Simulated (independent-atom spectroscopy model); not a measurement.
**Electron backscattering and penetration of ZrGeSe**

Material: ZrGeSe, density 7.097 g/cm³ (from a cell in the Crystallography Open Database). Monte Carlo simulation with 6000 electron tracks, free-atom Dirac elastic cross sections and the Joy-Luo stopping power; no straggling, secondaries or channelling.

Beam tilt 30° from the normal.

```
beam (keV)  backscatter coefficient  mean exit energy / beam energy  depth holding 99 % of tracks (nm)  median deposition depth (nm)  radius holding 90 % of exits (nm)
         5                     0.38                            0.71                                140                            41                                 80
        15                     0.38                            0.73                                800                           240                                450
        25                     0.40                            0.73                               1900                           550                               1100
```

Run: 1.0 s of CPU time on 1 thread of Intel(R) Xeon(R) Processor @ 2.60GHz (shared host), peak memory 0.87 GiB.
